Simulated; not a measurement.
MnIr:
```cif
data_IrMn
_chemical_formula_sum 'Mn1 Ir1'
_space_group_name_H-M_alt 'P 1'
_space_group_IT_number 1
_cell_length_a 3.02765
_cell_length_b 3.02765
_cell_length_c 3.03248
_cell_angle_alpha 90.000
_cell_angle_beta 90.000
_cell_angle_gamma 90.000
loop_
_space_group_symop_operation_xyz
  'x, y, z'
loop_
_atom_site_label
_atom_site_type_symbol
_atom_site_fract_x
_atom_site_fract_y
_atom_site_fract_z
_atom_site_occupancy
Mn1 Mn 0.50000 0.50000 0.50000 1
Ir1 Ir 0.00000 0.00000 0.00000 1
```
Starting moments (μB, in the order of the atoms Mn Ir): 3.8 0.3.

This is the r²SCAN-relaxed structure.

Question: All from r²SCAN (plane waves, PAW), unless another level is named. Give the density of states at the Fermi level.

Answer: 0.86 states/eV per atom (mean over ±0.08 eV).

Question: What about the formation energy from the elements (no fitted shifts)?

Answer: -0.38 eV/atom.

Space group P4/mmm, but very nearly cubic (CsCl type). The workflow started from an entry of the Crystallography Open Database (COD). The known ordered phase of MnIr is a clearly tetragonal L1₀ antiferromagnet, so this nearly cubic ferromagnetic cell is a model, and its values are not those of the known phase. The cell keeps a stress of up to 0.2 GPa. The cell was relaxed with r²SCAN under the symmetry of its start; its stability against distortions is not shown here. Magnetic state: ferromagnetic, chosen from 5 collinear starts compared on coarse meshes in a nearly cubic cell, not in the L1₀ one (ties went to the first, and starts can fall back to one state), not a proven ground state. Other orbital occupations within this spin state were not tried. For itinerant 3d metals, meta-GGAs of the SCAN family and hybrids are commonly reported to give too large moments. The references are the lowest solids computed at this level, not always the standard phases. The manganese reference at this level is an antiferromagnetic Cmcm phase, not α-Mn (plain r²SCAN puts it about 0.13 eV/atom below the α-Mn state found). Scalar-relativistic: spin–orbit coupling is off unless named, which matters more the heavier the elements.

Potentials: the later of the program's two PAW sets.
